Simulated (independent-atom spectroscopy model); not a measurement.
X-ray reflectivity of Ti / GaN

Calculated: specular X-ray reflectivity by Parratt recursion with Névot-Croce roughness and Henke factors; no beam divergence or background; θ is the grazing angle of incidence, not 2θ. Photon energy 8047.8 eV; layers from the top.

```
layer  density (g/cm³)  thickness (nm)  roughness of its top (nm)
   Ti             4.43             1.8                       0.43
  GaN             6.15       substrate                       0.26
```

(θ (°), log₁₀ R): (0.100, -0.01), (0.150, -0.02), (0.200, -0.03), (0.250, -0.05), (0.300, -0.07), (0.350, -0.54), (0.400, -1.15), (0.450, -1.52), (0.500, -1.83), (0.550, -2.09), (0.600, -2.32), (0.650, -2.53), (0.700, -2.74), (0.750, -2.93), (0.800, -3.11), (0.850, -3.29), (0.900, -3.46), (0.950, -3.62), (1.000, -3.78), (1.050, -3.92), (1.100, -4.05), (1.150, -4.17), (1.200, -4.26), (1.250, -4.34), (1.300, -4.41), (1.350, -4.46), (1.400, -4.50), (1.450, -4.53), (1.500, -4.56), (1.550, -4.59), (1.600, -4.62), (1.650, -4.65), (1.700, -4.67), (1.750, -4.71), (1.800, -4.74), (1.850, -4.77), (1.900, -4.81), (1.950, -4.85), (2.000, -4.90), (2.050, -4.94)

The reflectivity stays below one half from 0.35° on. Away from its ends the grid shows no minima deeper than 0.02 in log₁₀ R, and log₁₀ R is -4.9 at 2.05°.
